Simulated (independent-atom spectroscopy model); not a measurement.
# Photoelectron survey of Na₂PSe₃

Material: Na₂PSe₃, density 3.313 g/cm³ (from a DFT-relaxed cell). Peak areas are calculated for a homogeneous solid (computed cross sections, dipole angular factors, TPP-2M paths, tabulated binding energies of the elements, no chemical shifts). The TPP-2M gap parameter is set to 0, which shortens the paths if the solid is an insulator. The tabulated P 2p energy lies about 5 eV above that of elemental phosphorus, near the values of phosphates. Listed are full shells bound by more than 14 eV, with kinetic energy above 150 eV and area above 1 % of the strongest (a doublet is listed only if both partners pass the cuts on binding and kinetic energy, and then whole if its stronger partner passes 1 %); Auger lines and the 2s levels of N, O and F are left out, and shallow levels are bands in real solids.

Conditions: photon energy 1486.7 eV, 45° between source and analyser.

```csv
binding energy (eV),assignment,relative intensity
16.2,P 3s,1.2
30.5,Na 2p,5.2
54.6,Se 3d5/2,51.7
55.5,Se 3d3/2,35.4
63.5,Na 2s,9.4
135.3,P 2p3/2,9.6
136.2,P 2p1/2,4.9
160.7,Se 3p3/2,100.0
166.5,Se 3p1/2,51.9
189.3,P 2s,12.2
229.6,Se 3s,43.3
1070.8,Na 1s,76.1
```

Task: How do the shares of the listed intensity compare with the atomic fractions?

Result: Se: 70.4 % of the intensity, 50.0 % of the atoms; Na: 22.6 % of the intensity, 33.3 % of the atoms; P: 7.0 % of the intensity, 16.7 % of the atoms. Subshell cross sections and mean free paths differ from peak to peak.
